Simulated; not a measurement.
A starting guess for TaAs:

```
CELL_PARAMETERS angstrom
      5.67094     0.00000     0.00000
     -2.83547     4.91118     0.00000
      0.00000     0.00000     4.57596
ATOMIC_POSITIONS crystal
  Ta 0.50000 0.00000 0.00000
  Ta 0.50000 0.50000 0.00000
  Ta 0.00000 0.50000 0.00000
  As 0.00000 0.00000 0.00000
  As 0.33333 0.66667 0.50000
  As 0.66667 0.33333 0.50000
```

Question: What pressure does PBE (plane waves, PAW) find here?

Answer: -8.2 GPa.

Question: Cell and atoms are relaxed under the start's symmetry. What changes?

Answer: The volume shrinks by 7.2 % and the energy changes by -71 meV/atom; space group P6/mmm. Structure at the end of this first relaxation, on a coarse k-mesh:
```
CELL_PARAMETERS angstrom
      5.65901     0.00000     0.00000
     -2.82951     4.90085     0.00000
      0.00000     0.00000     4.26657
ATOMIC_POSITIONS crystal
  Ta 0.50000 0.00000 0.00000
  Ta 0.50000 0.50000 0.00000
  Ta 0.00000 0.50000 0.00000
  As 0.00000 0.00000 0.00000
  As 0.33333 0.66667 0.50000
  As 0.66667 0.33333 0.50000
```

The cell is a constructed one: a structure type filled with these elements; neither database checked (COD, Materials Project) lists it. It is not the phase usual at ambient conditions (space group No. 109). Symmetry was held in the PBE relaxation; its stability against distortions is not shown here. The run is not spin-polarised. Spin–orbit coupling is left out wherever it is not named.

Potentials: the later of the program's two PAW sets.
